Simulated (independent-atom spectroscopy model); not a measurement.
# Sr₂FeO₃: electron backscattering and penetration

Material: Sr₂FeO₃, density 5.162 g/cm³ (from a DFT-relaxed cell). Monte Carlo simulation with 6000 electron tracks, free-atom Dirac elastic cross sections and the Joy-Luo stopping power; no straggling, secondaries or channelling.

Beam tilt 45° from the normal.

```
beam (keV)  backscatter coefficient  mean exit energy / beam energy  depth holding 99 % of tracks (nm)  median deposition depth (nm)  radius holding 90 % of exits (nm)
         3                     0.38                            0.70                                 80                            21                                 46
        20                     0.41                            0.73                               1700                           470                               1000
        30                     0.41                            0.73                               3300                           940                               2000
```

Run: 1.1 s of CPU time on 1 thread of Intel(R) Xeon(R) Processor @ 2.60GHz (shared host), peak memory 0.87 GiB.
